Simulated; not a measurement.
Task: Monolayer Mo2H2NO2 (M2XT2 MXene (fcc sites)-type, P-3m1 in the vacuum cell, 7 atoms) is relaxed with r²SCAN+D4 in a plane-wave PAW code. What in-plane lattice and thickness result?

Result: a = 2.799 Å; 7.71 Å between the outermost nuclei.

Electronic character: metallic. Work function: 2.17 eV. Gap with spin–orbit coupling: none. Bader charges: H +0.51, O -1.22, Mo +1.45, N -1.48 e.

The layer was typed in or built on a layer type; whether it exists free-standing was not checked. Symmetry was held in the r²SCAN+D4 relaxation; its stability against distortions is not shown here. The workflow began spin-polarised and lost its moments. No Hubbard U is applied. Scalar-relativistic: spin–orbit coupling is off unless named, which matters more the heavier the elements.

Potentials: the later of the program's two PAW sets.
